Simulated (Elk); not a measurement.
An Elk run on Li$_{2}$Pt with settings drawn from a wide range, so not all are converged; totals and levels move with the basis, and no second program has checked them. These are results of DFT, AM05, all-electron APW+lo, Dirac cores, scalar-relativistic bands (Elk 11.2.3 with local patches), not measurements. Elk's input is in atomic units.

Command: `OMP_NUM_THREADS=1 elk` The run took about 1100 s on 1 thread of a shared machine.

```
tasks
  0
  110
  115
  10
  21

xctype
  30

rgkmax
  8.5

gmaxvr
  12

lmaxapw
  6

lmaxo
  6

lmaxi
  3

nrmtscf
  2

nempty
  8

epspot
  1e-06

epsengy
  0.0001

maxscl
  100

swidth
  0.008

stype
  3

lradstp
  4

mixtype
  1

hmaxvr
  6

tforce
  .false.

autolinengy
  .true.

sppath
  './'

avec
  7.91039355768 0.00000000000 0.00000000000
  -3.95519677884 6.85060177481 0.00000000000
  0.00000000000 0.00000000000 5.02856121763

atoms
  2
  'Li.in'
  2
  0.333333333300 0.666666666700 0.500000000000   0.000 0.000 0.000
  0.666666666700 0.333333333300 0.500000000000   0.000 0.000 0.000
  'Pt.in'
  1
  0.000000000000 0.000000000000 0.000000000000   0.000 0.000 0.000

ngridk
  6 6 8

wplot
  120 100 1
  -0.55 0.3

plot1d
  9 30
  0.0000000000 0.0000000000 0.0000000000
  0.5000000000 -0.0000000000 0.0000000000
  0.3333333333 0.3333333333 0.0000000000
  0.0000000000 0.0000000000 0.0000000000
  0.0000000000 0.0000000000 0.5000000000
  0.5000000000 -0.0000000000 0.5000000000
  0.3333333333 0.3333333333 0.5000000000
  0.0000000000 0.0000000000 0.5000000000
  0.5000000000 -0.0000000000 0.5000000000
```

Muffin-tin radii in the species files: Pt 2.08, Li 1.34 bohr.

The geometry is COD entry 1523301, unchecked; take it as a test cell.

Task: What does the run give?

Result: It did not converge (100 SCF iterations).
```
Warning(occupy): minimum eigenvalue less than minimum linearisation energy :   -126.2211837      -4.523500000
 for s.c. loop 5
Warning(occupy): minimum eigenvalue less than minimum linearisation energy :   -89.93592348      -4.523500000
 for s.c. loop 6
Warning(occupy): minimum eigenvalue less than minimum linearisation energy :   -263.7280107      -4.523500000
 for s.c. loop 7
Warning(occupy): minimum eigenvalue less than minimum linearisation energy :   -192.9929920      -4.523500000
 for s.c. loop 8
Warning(occupy): minimum eigenvalue less than minimum linearisation energy :   -202.1061794      -4.523500000
 for s.c. loop 9
```
